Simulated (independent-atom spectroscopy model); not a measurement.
**Ca₅Sb₃: electron backscattering and penetration**

Material: Ca₅Sb₃, density 3.786 g/cm³ (from a cell in the Crystallography Open Database). Monte Carlo simulation with 6000 electron tracks, free-atom Dirac elastic cross sections and the Joy-Luo stopping power; no straggling, secondaries or channelling.

Beam tilt 0° from the normal.

```
beam (keV)  backscatter coefficient  mean exit energy / beam energy  depth holding 99 % of tracks (nm)  median deposition depth (nm)  radius holding 90 % of exits (nm)
         3                     0.34                            0.71                                130                            37                                 60
        15                     0.33                            0.71                               1500                           460                                820
        20                     0.35                            0.71                               2400                           720                               1300
```

Run: 1.5 s of CPU time on 1 thread of Intel(R) Xeon(R) Processor @ 2.60GHz (shared host), peak memory 0.87 GiB.
